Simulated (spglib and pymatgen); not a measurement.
```yaml
crystal:
  lattice:
    - [-2.06872, 2.06872, 4.42729]
    - [2.06872, -2.06872, 4.42729]
    - [2.06872, 2.06872, -4.42729]
  atoms:
    - { symbol: Ti, position: [0.98183, 0.48183, 0.50000] }
    - { symbol: Ti, position: [0.23183, 0.23183, 0.00000] }
    - { symbol: Ti, position: [0.76817, 0.76817, 0.00000] }
    - { symbol: Ti, position: [0.51817, 0.01817, 0.50000] }
    - { symbol: N, position: [0.75000, 0.25000, 0.50000] }
    - { symbol: N, position: [0.00000, 0.00000, 0.00000] }
```

Task: Give the reciprocal lattice vectors (with 2π) and the volume of the Brillouin zone.

Result: rows in 1/Å:
```
0.0000  1.5186  0.7096
1.5186  0.0000  0.7096
1.5186  1.5186  0.0000
```

Zone volume 3.273 Å⁻³.

Task: How many irreducible k-points remain of a Γ-centred 8×8×8 mesh, with time reversal?

Result: 59 of 512.

The structure is the DFT-relaxed one (GGA, GGA+U or r2SCAN) of Materials Project entry mp-7790. By spglib and pymatgen, symprec 0.01 Å.
